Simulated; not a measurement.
NaHO:
Space group P2₁/m (No. 11); a = 3.4036 Å, b = 3.3729 Å, c = 5.6679 Å, α = γ = 90.00°, β = 106.55°

```csv
atom,site,symmetry,x,y,z
Na,2e,m,0.3343,0.7500,0.1816
H,2e,m,0.0320,0.7500,0.5794
O,2e,m,0.8581,0.2500,0.2420
```

Relaxed at zero pressure with DFT-PBEsol with PAW potentials.

Problem. The volume is raised by 3 % and shape and atoms relax at that volume. What pressure results, and how do the axes share the change?

Solution. -0.6 GPa; a 0.4 %, b 0.5 %, c 2.0 %; the energy rises by 1 meV/atom.

Problem. The gap sampled on the k-mesh is 3.00 eV before. And after?

Solution. 2.90 eV.

Problem. Give the new structure.

Solution. 
Space group P2₁/m (No. 11); a = 3.417 Å, b = 3.389 Å, c = 5.782 Å, α = γ = 90.00°, β = 106.40°

| atom | site | symmetry | x | y | z |
|---|---|---|---|---|---|
| Na | 2e | m | 0.3334 | 0.7500 | 0.1787 |
| H | 2e | m | 0.0364 | 0.7500 | 0.5871 |
| O | 2e | m | 0.8567 | 0.2500 | 0.2378 |

The phase is kept; no other phase was compared at this pressure.

Space group P2_1/m. The workflow started from a Materials Project entry (that database holds measured and hypothetical structures alike); the Crystallography Open Database files this formula in space group No. 11, but the cells were not matched. Whether it is the stable phase at ambient conditions was not checked. The PBEsol relaxation kept the symmetry of its start; its stability against distortions is not shown here.

Potentials: the later of the program's two PAW sets.
